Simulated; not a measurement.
NaI (rock salt, Fm-3m) under volume change, r²SCAN in a plane-wave PAW code, scaled uniformly.

| V (Å³/atom) | E − E(relaxed) (meV/atom) | P (GPa) | gap on the k-mesh (eV) |
|---|---|---|---|
| 30.672 | 17.6 | 2.03 | 4.76 |
| 31.683 | 7.4 | 1.23 | 4.65 |
| 32.694 | 1.7 | 0.57 | 4.54 |
| 33.705 | 0.0 | 0.00 | 4.45 |
| 34.716 | (withheld) | (withheld) | (withheld) |
| 35.727 | (withheld) | (withheld) | (withheld) |
| 36.739 | 12.3 | -1.20 | 4.20 |

Q: What belongs in the gaps?

A: 
- 35.727, E − E(relaxed) (meV/atom): 5.8
- 35.727, P (GPa): -0.87
- 35.727, gap on the k-mesh (eV): 4.28
- 34.716, E − E(relaxed) (meV/atom): 1.5
- 34.716, P (GPa): -0.47
- 34.716, gap on the k-mesh (eV): 4.36

Q: What does a third-order Birch–Murnaghan fit give for V₀, B₀ and B′?

A: V₀ = 33.71 Å³/atom, B₀ = 17.2 GPa, B′ = 4.8.

Q: How does the gap respond to pressure near equilibrium?

A: dE_g/d ln V ≈ -3.1 eV, so dE_g/dP = −(dE_g/d ln V)/B₀ ≈ 180 meV/GPa (for the gap sampled on this mesh).

Symmetry was held in the r²SCAN relaxation. Scalar-relativistic: spin–orbit coupling is off unless named, which matters more the heavier the elements.

Potentials: the later of the program's two PAW sets.
